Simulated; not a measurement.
Ag2S in space group Cmcm (No. 63; Ag on 4b, Ag on 4c, S on 4c) at seven volumes, DFT-PBEsol with PAW potentials, shape and atoms relaxed at each. One row is withheld.

| V (Å³/atom) | P (GPa) | gap on the k-mesh (eV) |
|---|---|---|
| 17.635 | 2.92 | 0.26 |
| 18.217 | 1.79 | 0.49 |
| 18.798 | ? | ? |
| 19.380 | 0.00 | 0.95 |
| 19.961 | -0.36 | 0.93 |
| 20.542 | -0.65 | 0.87 |
| 21.124 | -1.07 | 0.84 |

**Question.** Fit the shown pressures and predict the withheld one.

**Answer.** P = (3/2)B₀(x^(7/2) − x^(5/2))[1 + (3/4)(B′ − 4)(x − 1)] with x = (V₀/V)^(2/3). Least squares on the six rows gives V₀ = 19.498 Å³/atom, B₀ = 18.7 GPa, B′ = 9.41. At V = 18.798, x = 1.0247 and P = 0.81 GPa. The run itself gave 0.78 GPa.

**Question.** Do the same for the gap.

**Answer.** A parabola in y = ln(V/V₀) gives E_g = 0.90 + (2.4)y + (-43)y² eV; at y = -0.0366 that is 0.76 eV. The run gave 0.74 eV.

The workflow started from a Materials Project entry (that database holds measured and hypothetical structures alike); the Crystallography Open Database copy checked does not list it. COD files the formula under space group No. 4, 14, so this cell is another polymorph or a model. Whether it is the stable phase at ambient conditions was not checked. The PBEsol relaxation kept the symmetry of its start; its stability against distortions is not shown here. No spin polarisation was allowed. Scalar-relativistic: spin–orbit coupling is off unless named, which matters more the heavier the elements.

Potentials: the later of the program's two PAW sets.
